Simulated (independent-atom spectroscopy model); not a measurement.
## Ti₅Ge₃: calculated X-ray and electron spectroscopy data

Density 5.91 g/cm³ (from a cell in the Crystallography Open Database); formula mass 457 g/mol; mass fractions Ti 52.4 %, Ge 47.6 %.

**Photoelectron survey.** Simulated survey. Each area is atoms × Dirac-Hartree-Slater cross section × dipole angular factor (unpolarised light) × TPP-2M mean free path, with flat transmission and tabulated elemental binding energies, so there are no chemical shifts. The TPP-2M gap parameter is set to 0, which shortens the paths if the solid is an insulator. Listed are full shells bound by more than 14 eV, with kinetic energy above 150 eV and area above 1 % of the strongest (a doublet is listed only if both partners pass the cuts on binding and kinetic energy, and then whole if its stronger partner passes 1 %); Auger lines and the 2s levels of N, O and F are left out, and shallow levels are bands in real solids.

Conditions: photon energy 1253.6 eV, 60° between source and analyser.

```
binding energy (eV)  assignment  relative intensity
               29.2    Ge 3d5/2                14.5
               29.8    Ge 3d3/2                10.0
               32.6       Ti 3p                21.1
               58.7       Ti 3s                11.2
              120.8    Ge 3p3/2                33.4
              124.9    Ge 3p1/2                17.2
              180.1       Ge 3s                15.6
              453.8    Ti 2p3/2               100.0
              460.2    Ti 2p1/2                51.2
              560.9       Ti 2s                50.5
```

**Electron-excited X-ray lines.** Simulated for a thin foil from relativistic binary-encounter-Bethe cross sections with tabulated yields, Coster-Kronig feeding and branching; no absorption or detector response. Only a fixed set of main lines is modelled (Kα, Kβ; from Sc Lℓ, Lη, Lα, Lβ1-4,6,15, Lγ1-3; from Gd Mα and Mβ, which are rough), and Siegbahn partners within 80 eV are merged at their weighted mean. Lines under 0.5 % are left out.

Conditions: 200 keV beam, spectrum up to 20 keV.

```
energy (keV)  assignment  relative intensity
       0.395       Ti Lℓ                 9.0
       0.401       Ti Lη                 3.2
       0.452    Ti Lα1,2                22.1
       0.458      Ti Lβ1                 8.2
       0.529    Ti Lβ3,4                 3.0
       1.037       Ge Lℓ                 2.9
       1.068       Ge Lη                 1.1
       1.188    Ge Lα1,2                58.4
       1.219      Ge Lβ1                24.7
       1.291    Ge Lβ3,4                 3.2
       4.509    Ti Kα1,2               100.0
       4.932    Ti Kβ1,3                13.0
       9.876    Ge Kα1,2                49.1
      10.980    Ge Kβ1,3                 7.0
```

**Electron mean free paths.** Computed with TPP-2M (inelastic) and free-atom Dirac partial waves (elastic, transport); the effective attenuation length for overlayers is L = λ(1 − 0.738 ω) with albedo ω = λ/(λ + λ_tr). The TPP-2M gap parameter is set to 0, which shortens the paths if the solid is an insulator. Both formulas are extrapolated above 2 keV.

TPP-2M valence count per formula unit: 32; free-electron plasmon energy 18.5 eV.

```
energy (eV)  inelastic λ (nm)  elastic (nm)  transport (nm)  albedo  attenuation length (nm)
        100             0.508         0.262           0.637   0.444                    0.342
        263             0.801         0.392            1.22   0.397                    0.567
        300             0.869         0.418            1.37   0.389                    0.619
        500              1.22         0.549            2.35   0.342                    0.912
        700              1.55         0.663            3.51   0.306                     1.20
       1400              2.62         0.999            8.83   0.229                     2.18
       3000              4.81          1.63            26.7   0.152                     4.27
       8000              10.9          3.28             125   0.080                     10.2
```

**Core-loss edges.** Calculated core-loss signals from Born partial cross sections, each subshell integrated from its own tabulated edge; fine structure, white lines and giant resonances are missing. Listed are K, p, d and f edges from 35 to 3200 eV; where a pair is split by more than 0.35 of the window only the lower edge is given, and overlap of windows is ignored.

Conditions: 300 keV beam, collection semi-angle 10 mrad, window 200 eV.

```
edge (eV)  assignment  relative intensity  cross section (b)
      121     Ge M2,3               100.0              16800
      454     Ti L2,3                91.0               9200
     1217     Ge L2,3                 6.4               1080
```
